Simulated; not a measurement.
Here is the system:

GaAgSe₂:
```cif
data_Ag2Ga2Se4
_chemical_formula_sum 'Ag2 Ga2 Se4'
_space_group_name_H-M_alt 'P 1'
_space_group_IT_number 1
_cell_length_a 6.88434
_cell_length_b 6.88434
_cell_length_c 6.88434
_cell_angle_alpha 129.837
_cell_angle_beta 129.837
_cell_angle_gamma 73.668
loop_
_space_group_symop_operation_xyz
  'x, y, z'
loop_
_atom_site_label
_atom_site_type_symbol
_atom_site_fract_x
_atom_site_fract_y
_atom_site_fract_z
_atom_site_occupancy
Ag1 Ag 0.00000 0.00000 0.00000 1
Ag2 Ag 0.75000 0.25000 0.50000 1
Ga1 Ga 0.50000 0.50000 0.00000 1
Ga2 Ga 0.25000 0.75000 0.50000 1
Se1 Se 0.37500 0.39846 0.52346 1
Se2 Se 0.60154 0.12500 0.97654 1
Se3 Se 0.87500 0.85154 0.47654 1
Se4 Se 0.14846 0.62500 0.02346 1
```

This is the LDA-relaxed structure.

### Question
All from plane-wave PAW LDA, unless another level is named. Give the formation energy from the elements (no fitted shifts).

### Answer
-0.39 eV/atom.

### Question
Give the hole effective mass.

### Answer
0.023, 0.69, 0.69 mₑ (principal values).

### Question
Next, the band gap?

### Answer
0.19 eV (direct).

### Question
Next, the electron effective mass?

### Answer
0.022, 0.044, 0.044 mₑ (principal values).

### Question
And the valence-band maximum?

### Answer
at Γ.

Space group I-42d (chalcopyrite). The LDA relaxation kept the symmetry of its start. The run is not spin-polarised. The references are the lowest solids computed at this level, not always the standard phases. Spin–orbit coupling is left out wherever it is not named.

Potentials: the later of the program's two PAW sets.
